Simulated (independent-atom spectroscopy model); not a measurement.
## Ion backscattering of Li₂AgF₆

Material: Li₂AgF₆, density 3.931 g/cm³ (from a DFT-relaxed cell). Simulated ion backscattering from a thin film (Rutherford cross sections with L'Ecuyer screening, mean atomic weights, no energy loss or resonances); ideal resolution, and atoms about as light as the ion give no peak.

Conditions: 1 MeV ⁴He ions, scattering angle 165°.

```tsv
energy (keV)	assignment	relative intensity	kinematic factor	cross section (b/sr)
75	Li	0.38	0.0750	0.0220
431	F	20.5	0.4312	0.397
864	Ag	100.0	0.8642	11.6
```
